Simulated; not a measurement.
Ga2O3:
Space group C2/m (No. 12); a = 12.2785 Å, b = 3.0424 Å, c = 5.8080 Å, α = γ = 90.00°, β = 103.81°

```
atom  site  symmetry       x       y       z
----  ----  --------  ------  ------  ------
Ga      4i         m  0.0901  0.0000  0.2943
Ga      4i         m  0.3414  0.0000  0.1854
O       4i         m  0.1737  0.0000  0.0646
O       4i         m  0.1628  0.0000  0.6092
O       4i         m  0.0038  0.5000  0.2429
```
(The calculation used a cell of 10 atoms; values per cell refer to that cell.)

Relaxed at zero pressure with plane-wave PAW HSE06.

The volume is raised by 3 % and shape and atoms relax at that volume. What pressure results, and how do the axes share the change?

-5.1 GPa; a 1.3 %, b 0.8 %, c 0.9 %; the energy rises by 5 meV/atom.

The gap sampled on the k-mesh is 4.18 eV before. And after?

3.92 eV.

Give the new structure.


Space group C2/m (No. 12); a = 12.439 Å, b = 3.068 Å, c = 5.858 Å, α = 90.00°, β = 103.85°, γ = 90.00°

```tsv
atom	site	symmetry	x	y	z
Ga	4i	m	0.0894	0.0000	0.2938
Ga	4i	m	0.3419	0.0000	0.1849
O	4i	m	0.1745	0.0000	0.0669
O	4i	m	0.1597	0.0000	0.6096
O	4i	m	0.0042	0.5000	0.2415
```

The phase is kept; no other phase was compared at this pressure.

The cell was relaxed with HSE06 under the symmetry of its start. Scalar-relativistic: spin–orbit coupling is off unless named, which matters more the heavier the elements.

Potentials: the later of the program's two PAW sets.
